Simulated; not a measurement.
TiPbO3 (cubic perovskite)

```xyz
5
Lattice="3.9195 0.0000 0.0000 0.0000 3.9195 0.0000 0.0000 0.0000 3.9195" Properties=species:S:1:pos:R:3 pbc="T T T"
Pb     0.0000     0.0000     0.0000
Ti     1.9598     1.9598     1.9598
O      0.0000     1.9598     1.9598
O      1.9598     1.9598     0.0000
O      1.9598     0.0000     1.9598
```

The slice is a {100} plane (indices of the conventional cell) through the point (0.500, 0.500, 0.000) (fractional), spanned by u = [100] and v = [010] in vectors of this cell: u (3.92 Å) and v (3.92 Å, at 90° to u). It covers one period; positions are fractions (u, v).

Level of theory: PBEsol (plane waves to 420 eV, PAW, scalar-relativistic). k mesh 9×9×9. These are valence fields of a PAW run, semicore shells included where kept as valence: close to a nucleus they are smooth pseudo fields. Spin-orbit coupling is left out, though Pb is heavy. The PAW data are the program's earlier set. This is a high-temperature form of TiPbO3. TiPbO3 is run without spin polarisation. TiPbO3 was relaxed with its symmetry unable to fall.

Around which element is the density of the lowest conduction band (whole band as if filled, smooth part) largest on this plane?

O. Mean over a disc round each atom, of radius 0.45 times the shortest bond: O 0.023, Pb 0.003 e/Å³.

Around which element is the density of the highest valence band (whole band, smooth part) largest on this plane?

O. Mean over a disc round each atom, of radius 0.45 times the shortest bond: O 0.167, Pb 0.049 e/Å³.

Predict the map of the valence electron density on the slice.


| v \ u | 0.00 | 0.14 | 0.29 | 0.43 | 0.57 | 0.71 | 0.86 |
|---|---|---|---|---|---|---|---|
| 0.93 | 0.8 | 0.2 | -0.8 | -1.2 | -1.2 | -0.8 | 0.2 |
| 0.86 | 0.3 | -0.1 | -0.8 | -0.9 | -0.9 | -0.8 | -0.1 |
| 0.79 | -0.2 | -0.5 | -0.7 | -0.5 | -0.5 | -0.7 | -0.5 |
| 0.71 | -0.7 | -0.8 | -0.5 | 0.1 | 0.1 | -0.5 | -0.8 |
| 0.64 | -1.1 | -0.9 | -0.2 | 0.5 | 0.5 | -0.2 | -0.9 |
| 0.57 | -1.3 | -0.9 | 0.1 | 0.7 | 0.7 | 0.1 | -0.9 |
| 0.50 | -1.3 | -0.9 | 0.1 | 0.8 | 0.8 | 0.1 | -0.9 |
| 0.43 | -1.3 | -0.9 | 0.1 | 0.7 | 0.7 | 0.1 | -0.9 |
| 0.36 | -1.1 | -0.9 | -0.2 | 0.5 | 0.5 | -0.2 | -0.9 |
| 0.29 | -0.7 | -0.8 | -0.5 | 0.1 | 0.1 | -0.5 | -0.8 |
| 0.21 | -0.2 | -0.5 | -0.7 | -0.5 | -0.5 | -0.7 | -0.5 |
| 0.14 | 0.3 | -0.1 | -0.8 | -0.9 | -0.9 | -0.8 | -0.1 |
| 0.07 | 0.8 | 0.2 | -0.8 | -1.2 | -1.2 | -0.8 | 0.2 |
| 0.00 | 0.9 | 0.3 | -0.7 | -1.3 | -1.3 | -0.7 | 0.3 |

Values: log₁₀ of the valence density in e/Å³. The scale is logarithmic, as a density can span decades between atoms and voids.
